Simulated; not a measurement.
## Is this NaB stable against decomposition?

All numbers below come from DFT PBE, scalar-relativistic, plane waves, PAW. Settings: cutoff 420 eV, Γ-centred meshes spaced at most about 0.3 Å⁻¹, and about 0.25 Å⁻¹ or finer for metals (2π included), Gaussian smearing. No spin polarisation.

Formation energies are uncorrected and refer to the elements' standard structures at the same level.

Temperature and zero-point effects are left out.

The competitors are the elements and 3 reference phases of this chemical system (from databases or known types: Na2B29, Na3B20, NaB15), relaxed at the same level; other known phases may be missing.

The candidate was reached from: MgTi type (Pmmn).

```
CELL_PARAMETERS angstrom
3.12614 0.00000 0.00000
0.00000 5.04473 0.00000
0.00000 0.00000 11.22825
ATOMIC_POSITIONS crystal
Na 0.00000 0.00000 0.12049
Na 0.50000 0.00000 0.59088
Na 0.00000 0.50000 0.40912
Na 0.50000 0.50000 0.87951
B 0.00000 0.00000 0.34952
B 0.50000 0.00000 0.34463
B 0.00000 0.50000 0.65538
B 0.50000 0.50000 0.65048
```

The lowest competing mixture at this composition:

```csv
phase,space group,source,share of atoms,ΔE_f (eV/atom)
Na,-,element,0.4250,-0.0014
Na3B20,Cmmm (No. 65),Materials Project,0.5750,-0.060
```

The lowest database cell of Na (-0.0014) lies slightly below the reference, hence the non-zero entry.

Problem. What are the hull's energy here, the candidate's formation energy and its margin?

Solution. The hull lies at -0.035 eV/atom, the weighted sum of the last column. The candidate has 0.203 eV/atom, which is 0.24 eV/atom above it. The candidate matches no cell in the subsets of the Crystallography Open Database and the Materials Project at hand. A phase this far over the hull is unlikely to be made. It holds B–B chains (shortest 1.56 Å).
